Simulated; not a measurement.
Relaxed-ion elastic tensor of AlN (rock salt, Fm-3m) in GPa (Voigt order), the unnamed program at the PBE level (PAW); density 4.04 g/cm³, 8.43 Å³ per atom.

```
422  167  167  0.0  0.0  0.0
167  422  167  0.0  0.0  0.0
167  167  422  0.0  0.0  0.0
0.0  0.0  0.0  305  0.0  0.0
0.0  0.0  0.0  0.0  305  0.0
0.0  0.0  0.0  0.0  0.0  305
```

### Question
Is the crystal mechanically stable?

### Answer
Yes: the smallest eigenvalue of C is 255 GPa.

### Question
Work out the Voigt, Reuss and Hill averages.

### Answer
K_V = 252, K_R = 252, K_H = 252; G_V = 234, G_R = 196, G_H = 215 GPa.

### Question
Give Young's modulus, Poisson's ratio, Pugh's ratio and the universal anisotropy index.

### Answer
E = 9KG/(3K + G) = 503 GPa; ν = 0.17; K/G = 1.17 (brittle by the Pugh limit of 1.75); A_U = 5G_V/G_R + K_V/K_R − 6 = 0.97.

### Question
Estimate the sound speeds and the Debye temperature.

### Answer
v_l = √((K + 4G/3)/ρ) = 11600 m/s, v_t = √(G/ρ) = 7300 m/s, mean 8030 m/s; Θ = (h/k)(3n/4πV)^(1/3) v_m = 1180 K.

### Question
Give the Zener ratio and Young's modulus along [100], [110] and [111].

### Answer
A = 2C44/(C11 − C12) = 2.39; 1/E = S11 − 2(S11 − S12 − S44/2)Γ with Γ = 0, 1/4, 1/3 gives 328, 523, 653 GPa.

This is a known high-pressure phase of the composition, computed here at zero pressure and temperature. The PBE relaxation kept the symmetry of its start; phonons on a q-mesh show no instability.

Potentials: the later of the program's two PAW sets.
